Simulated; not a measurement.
Relaxed GeTe (alpha-GeTe type, space group R3m):

```
CELL_PARAMETERS angstrom
      4.22711     2.44052     7.28006
     -2.11355     1.22026     3.64003
      0.00000    -2.44052     3.64003
ATOMIC_POSITIONS crystal
  Ge 0.11712 0.23425 0.23425
  Ge 0.61712 0.23425 0.23425
  Te 0.38288 0.76575 0.76575
  Te 0.88288 0.76575 0.76575
```

In this cell atom 3 (Te, nearest neighbour Ge at 2.852 Å; its periodic images, 4.2 Å or more away, move with it) is moved by s towards the nearest neighbour, unit vector (-0.741, -0.428, 0.517); all other atoms and the cell stay fixed.

Level of theory: PBE (plane waves to 420 eV, PAW, scalar-relativistic). k mesh 4×8×8 (Γ-centred), Fermi-Dirac smearing 0.05 eV. The energy includes the smearing's −TS. GeTe was relaxed with its symmetry unable to fall. Spin-orbit coupling is left out, though Te is heavy. The PAW data are the program's earlier set. The zero of ΔE is the undisplaced structure, which was relaxed on a different k mesh and keeps forces of up to 0.015 eV/Å on this one, so the curve has a small slope at s = 0 that a form without a linear term leaves out.

```tsv
s (Å)	ΔE (meV/cell)
-0.290	130.4
-0.232	86.6
-0.174	50.9
-0.116	23.9
-0.058	6.5
0.000	0.0
0.058	6.3
0.116	27.7
0.174	67.1
0.232	127.9
0.290	withheld
```

Q: Fit a polynomial form (powers 2, 3, 4) to the given rows and predict ΔE at s = 0.290.

A: Least squares on the 10 given rows: ΔE = (1913)·s² + (1642)·s³ + (1383)·s⁴, in meV/cell with s in Å; root-mean-square residual 0.47 meV/cell. At 0.290 the fit gives 210.7 meV/cell; the calculation gives 214.2 meV/cell, so the extrapolation is off by -3.5 (-1.6 %). The quadratic term alone would give 160.9 meV/cell.

(For displaced atoms, the force is minus the slope of the energy, and its curvature is a force constant, which sets phonon frequencies.)
